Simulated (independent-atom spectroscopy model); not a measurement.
**X-ray reflectivity of WSe₂ / Pd / Al / MgO / Si**

Simulated: specular X-ray reflectivity by Parratt recursion with Névot-Croce roughness and Henke factors; no beam divergence or background; θ is the grazing angle of incidence, not 2θ. Photon energy 8047.8 eV; layers from the top.

```csv
layer,density (g/cm³),thickness (nm),roughness of its top (nm)
WSe₂,8.19,25.5,0.36
Pd,10.46,2.82,0.12
Al,2.67,9.76,0.22
MgO,3.16,40.6,0.84
Si,2.33,substrate,0.31
```

```
θ (°)  log₁₀ R
 0.06    -0.01
 0.07    -0.01
 0.08    -0.01
 0.09    -0.01
  0.1    -0.01
 0.11    -0.02
 0.12    -0.02
 0.13    -0.02
 0.14    -0.02
 0.15    -0.02
 0.16    -0.03
 0.17    -0.03
 0.18    -0.03
 0.19    -0.03
  0.2    -0.03
 0.21    -0.04
 0.22    -0.04
 0.23    -0.04
 0.24    -0.04
 0.25    -0.05
 0.26    -0.05
 0.27    -0.06
 0.28    -0.06
 0.29    -0.07
  0.3    -0.07
 0.31    -0.08
 0.32    -0.09
 0.33    -0.10
 0.34    -0.12
 0.35    -0.15
 0.36    -0.19
 0.37    -0.26
 0.38    -0.41
 0.39    -0.73
  0.4    -1.02
 0.41    -0.87
 0.42    -0.70
 0.43    -0.65
 0.44    -0.72
 0.45    -0.91
 0.46    -1.24
 0.47    -1.74
 0.48    -2.23
 0.49    -1.86
  0.5    -1.41
 0.51    -1.16
 0.52    -1.07
 0.53    -1.08
 0.54    -1.16
 0.55    -1.26
 0.56    -1.40
 0.57    -1.63
 0.58    -2.07
 0.59    -3.27
  0.6    -2.72
 0.61    -2.05
 0.62    -1.77
 0.63    -1.61
 0.64    -1.50
 0.65    -1.42
```

The reflectivity stays below one half from 0.38° on. Away from its ends the grid shows 3 minima deeper than 0.02 in log₁₀ R, and log₁₀ R is -1.4 at 0.65°.
